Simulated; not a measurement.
A run. Input:

Input:
```yaml
crystal:
  lattice:
    - [4.4055285899, 0.0, 0.0]
    - [0.0, 2.7307770312, 0.0]
    - [0.0, 0.0, 4.8124839963]
  atoms:
    - { symbol: Mo, position: [0.75, 0.0, 0.1710709697] }
    - { symbol: Mo, position: [0.25, 0.0, 0.8289290303] }
    - { symbol: Rh, position: [0.75, 0.5, 0.6734149203] }
    - { symbol: Rh, position: [0.25, 0.5, 0.3265850797] }
kpoints:
  mp_grid: { grid: [9, 15, 9] }
hamiltonian:
  xc: r2scan
  pseudopotentials: { kind: paw }
scf:
  occupations: { method: gaussian, width: 0.1 }
relax:
  f_tol: 0.01
  max_steps: 60
  cell: { stress_tol: 0.015 }
output: { eigenvalues: true }
```

Output (shortened):

```
Pseudopotential: Mo, paw, valence charge 14
Pseudopotential: Rh, paw, valence charge 17
Functional definition: r2SCAN
Crystal: 4 atoms, lattice volume = 57.897 Å³
Basis set: ecut = 500 eV, 1441 PW (Γ), exchange–correlation on 144×80×144 points (64 copies of the dense FFT grid, shifted against one another)
Bands: 38, of which v1, the nominal top of the filled ones, is band 31 counted from 1 (30 counted from 0)
Symmetry: 8 space group operations
Space group: Pmma (ITA 51), of the structure as read, at distance tolerance 3.9e-5 Å
k-points: 200 of 1215
SCF 1 converged in 8 iterations: F = -22766.522286 eV  dr2 = 1.04e-8
relax step   1: F+E_penalty+E_count = -22766.52228597 eV  Δ(F+E_penalty+E_count) = +0.000e0 eV  max|allowed force component| = 3.056e-2 eV/Å  Δτ_max = 0.0000 Å  P = -0.005 GPa  Ω = 57.897 Å³  (8 SCF iters, dr2 threshold 1.00e-7 eV, accepted)
Crystal: 4 atoms, lattice volume = 57.880 Å³
Basis set: ecut = 500 eV, 1437 PW (Γ), exchange–correlation on 144×80×144 points (64 copies of the dense FFT grid, shifted against one another)
SCF 2 converged in 6 iterations: F = -22766.522202 eV  dr2 = 1.51e-7
relax step   2: F+E_penalty+E_count = -22766.52220201 eV  Δ(F+E_penalty+E_count) = +8.396e-5 eV  max|allowed force component| = 2.867e-2 eV/Å  Δτ_max = 0.0041 Å  P = +0.085 GPa  Ω = 57.880 Å³  energy of the carried Pulay correction = +6.462e-6 eV  (6 SCF …
Crystal: 4 atoms, lattice volume = 57.897 Å³
SCF 3 converged in 10 iterations: F = -22766.522775 eV  dr2 = 1.91e-12
relax step   3: F+E_penalty+E_count = -22766.52277532 eV  Δ(F+E_penalty+E_count) = -4.893e-4 eV  max|allowed force component| = 3.269e-3 eV/Å  Δτ_max = 0.0018 Å  P = -0.006 GPa  Ω = 57.897 Å³  energy of the carried Pulay correction = -2.003e-7 eV  (10 SCF iters, accepted)
Crystal: 4 atoms, lattice volume = 57.898 Å³
SCF 4 converged in 6 iterations: F = -22766.522776 eV  dr2 = 7.20e-10
relax step   4: F+E_penalty+E_count = -22766.52277640 eV  Δ(F+E_penalty+E_count) = -1.079e-6 eV  max|allowed force component| = 1.086e-3 eV/Å  Δτ_max = 0.0002 Å  P = -0.006 GPa  Ω = 57.898 Å³  energy of the carried Pulay correction = -3.662e-7 eV  (6 SCF …
Crystal: 4 atoms, lattice volume = 57.898 Å³
SCF 5 converged in 6 iterations: F = -22766.522772 eV  dr2 = 2.95e-12
relax step   5: F+E_penalty+E_count = -22766.52277186 eV  Δ(F+E_penalty+E_count) = +4.539e-6 eV  max|allowed force component| = 1.083e-3 eV/Å  Δτ_max = 0.0000 Å  P = -0.006 GPa  Ω = 57.898 Å³  stress off target by 1.17e-2 GPa  SCF on the basis re-selected at …
SCF converged after 6 iterations
Stability not checked: this state was not tested for a lower state beside it, because too few of the mixer's solves of this state at the end of the SCF gave a …
Free energy (F): -22766.522772 eV
Harris-Foulkes:  -22766.522772 eV  (|F-HF|=1.46e-11)
Internal energy: -22766.510772 eV  (E = F + TS)
E sigma→0 (E₀):  -22766.516772 eV
Entropy (-TS):   -0.012000 eV (-3.000 meV/atom)
Fermi energy:    21.735665 eV
--- Per-component energies (eV) ---
  E_band       = -326.459328
  E_kinetic    = 2028.184227
  E_local      = -4786.610070  (includes V_loc(G=0)·N_el)
  E_nonlocal   = 993.095805
  E_hartree    = 1671.320378
  E_xc         = -791.962825
  E_vxc        = -1143.503086  (∫ρ·V_xc dr)
  E_paw        = -13642.012626  (= ΣΔE_a)
  E_vpaw       = -837.309852  (= ΣTr[D̂ρ^β])
  E_aug_tail   = 0.001327  (compensation charges beyond the density's cutoff)
  E_vtau       = 77.041515  (kinetic-family band-sum trace: ∫τ·v_τ [+ j·A + Jᵃ·Aᵃ] dr)
  E_ewald      = -8237.344661
  E_core_change = -1.182326  (= ΣΔE_core)
  E_smearing   = -0.012000  (= −TS)
  E_closure    =  0.000000  (closes the sum)
  Σ components = -22766.522772   (vs F -22766.522772, Δ=0.00e0)
--- Forces (eV/Å), atoms counted from 1 ---
  atom   1  Mo     0.00000000     0.00000000    -0.00108311
  atom   2  Mo     0.00000000     0.00000000     0.00108311
  atom   3  Rh     0.00000000     0.00000000    -0.00032084
  atom   4  Rh     0.00000000     0.00000000     0.00032084
  max |Σ_I F_I| component: 0.0 eV/Å
--- Stress (GPa, compression-positive) ---
       -0.011746       0.000000       0.000000
        0.000000      -0.003221       0.000000
        0.000000       0.000000      -0.002285
  P = ⅓ Tr σ = -0.0058 GPa (-0.058 kbar)
--- Band table (eV; the first three rows and the last of 200) ---
  k-point 0: bands = ["-59.1495", "-59.1193", "-41.1199", "-41.0035", "-26.3506", "-26.2807", "-26.1800", "-26.1537", "-26.0463", "-26.0168", "-14.6725", "-14.5673", "-14.2780", "-14.0904", "-13.9303", "-13.8471", "13.9974", "15.9059", "15.9532", "16.4815", …
  k-point 1: bands = ["-59.1494", "-59.1194", "-41.1201", "-41.0036", "-26.3501", "-26.2793", "-26.1793", "-26.1543", "-26.0461", "-26.0169", "-14.6724", "-14.5685", "-14.2830", "-14.0908", "-13.9307", "-13.8471", "14.1141", "15.9846", "16.0074", "16.5671", …
  k-point 2: bands = ["-59.1493", "-59.1195", "-41.1204", "-41.0039", "-26.3487", "-26.2757", "-26.1774", "-26.1557", "-26.0457", "-26.0172", "-14.6721", "-14.5713", "-14.2958", "-14.0916", "-13.9318", "-13.8471", "14.4509", "16.1235", "16.2277", "16.6388", …
  k-point 199: bands = ["-59.1035", "-59.0985", "-40.9534", "-40.9340", "-26.3882", "-26.3810", "-26.2948", "-26.2829", "-26.1155", "-26.1100", "-14.8564", "-14.8362", "-14.5533", "-14.5353", "-14.0699", "-14.0365", "15.8954", "15.9707", "16.1821", "16.2105", …
--- Relaxed structure (4 steps of the walk, 3 accepted, 1 SCFs on fresh bases) ---
  F+E_penalty+E_count = -22766.52277186 eV   max|allowed force component| = 1.083e-3 eV/Å   (the final SCF, on the basis selected at the relaxed cell)
  cell:  # Å, volume = 57.8976 Å³
    - [4.405213232992089, 0.0, 0.0]
    - [0.0, 2.7354940153673204, 0.0]
    - [0.0, 0.0, 4.804607917204311]
  atoms:
    - { symbol: Mo, position: [0.7499999999999999, 0.0, 0.17083469660131526] }
    - { symbol: Mo, position: [0.25, 0.0, 0.8291653033986848] }
    - { symbol: Rh, position: [0.7499999999999999, 0.49999999999999994, 0.6738382390395525] }
    - { symbol: Rh, position: [0.25, 0.49999999999999994, 0.32616176096044763] }
```

Cost: very roughly 4 core-minutes on shared cores.

The first step of the workflow began from a Materials Project structure, measured or hypothetical; the Crystallography Open Database copy checked does not list it. With Mo and Rh taken as one species the cell has the higher symmetry P6_3/mmc, so it may be an ordered model of a mixed-site phase. Its standing as an ambient phase is unchecked. Symmetry was held in the r²SCAN relaxation; its stability against distortions is not shown here. The run is not spin-polarised. Scalar-relativistic: spin–orbit coupling is off unless named, which matters more the heavier the elements.

Potentials: the later of the program's two PAW sets.

The program is a plane-wave DFT code.
